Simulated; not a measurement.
ReSiB in space group Cmcm (No. 63; Si on 4c, B on 4c, Re on 4c), the unnamed program at the r²SCAN level (PAW), all energies at zero smearing, with the estimated change up to a 700 eV cutoff added, with one set of potentials and settings (totals compare only within such a set). Cell of 6 atoms (2 Si, 2 B, 2 Re): -23354.623 eV.

```csv
element,reference phase,E (eV/atom)
Si,"Fd-3m, 2 atoms in the cell",-639.0665
B,"R-3m, 12 atoms in the cell",-156.5545
Re,"P6_3/mmc, 4 atoms in the cell",-10881.8846
```

Formation energy per atom, worked out: (-23354.623 − 2×(-639.0665) − 2×(-156.5545) − 2×(-10881.8846))/6 = 0.065 eV/atom (6 kJ per mol of atoms), at 0 K, without zero-point energy or fitted corrections.

The start of the workflow was typed in or built on a structure type; neither database checked (COD, Materials Project) lists it. Whether it is the stable phase at ambient conditions was not checked. The r²SCAN relaxation kept the symmetry of its start; whether a distortion lowers the energy is not shown. The run is not spin-polarised. The references are the lowest solids computed at this level, not always the standard phases. Spin–orbit coupling is left out wherever it is not named.

Potentials: the earlier of the program's two PAW sets. The files were generated under PBE; for other functionals the program regenerates the frozen cores, and for LDA and PBEsol the local potential too.
